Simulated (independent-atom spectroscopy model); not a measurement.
Simulated ion backscattering from a thin film (Rutherford cross sections with L'Ecuyer screening, mean atomic weights, no energy loss or resonances); ideal resolution, and atoms about as light as the ion give no peak. Conditions: 2 MeV ⁴He ions, scattering angle 170°.

Q: Which composition gives this spectrum?

```
energy (keV)  relative intensity
        1034                37.4
        1736                44.7
        1830               100.0
```

In this model the signal per atom, relative to the largest, is 0.0267 for the peak at 1034, 0.447 for the peak at 1736, 1.00 for the peak at 1830.

A. Hf₂Mg₁₂Cd
B. HfMg₁₄Cd
C. Hf₂Mg₁₅Cd
D. Hf₂Mg₁₃Cd₃

A: B. Assignments: 1034 Mg, 1736 Cd, 1830 Hf. Intensity over signal per atom gives Mg 37.4/0.0267 ≈ 1400, Cd 44.7/0.447 ≈ 100, Hf 100.0/1.00 ≈ 100, in the ratio 14 : 1 : 1.
